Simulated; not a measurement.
Given:

MnGa₄:
```
CELL_PARAMETERS angstrom
      5.56829     0.00000     0.00000
      0.00000     5.56829     0.00000
      0.00000     0.00000     5.56829
ATOMIC_POSITIONS crystal
  Mn 0.00000 0.00000 0.00000
  Ga 0.75000 0.25000 0.25000
  Ga 0.25000 0.75000 0.25000
  Ga 0.75000 0.75000 0.25000
  Ga 0.75000 0.75000 0.75000
  Mn 0.50000 0.50000 0.50000
  Ga 0.25000 0.75000 0.75000
  Ga 0.75000 0.25000 0.75000
  Ga 0.25000 0.25000 0.75000
  Ga 0.25000 0.25000 0.25000
```
The run is spin-polarised.

This is the r²SCAN-relaxed structure.

### Question
All from r²SCAN (plane waves, PAW), unless another level is named. Predict the magnetic order.

### Answer
antiferromagnetic.

Space group Im-3m. The workflow started from a Materials Project entry (that database holds measured and hypothetical structures alike); the Crystallography Open Database copy checked does not list it. Its standing as an ambient phase is unchecked. The cell was relaxed with r²SCAN under the symmetry of its start, as lowered by the spin order; its stability against distortions is not shown here. The final state is antiferromagnetic, chosen from 4 collinear starts compared on coarse meshes (ties went to the first, and starts can fall back to one state), not a proven ground state. Other orbital occupations within this spin state were not tried. For itinerant 3d metals, meta-GGAs of the SCAN family and hybrids are commonly reported to give too large moments.

Potentials: the later of the program's two PAW sets.
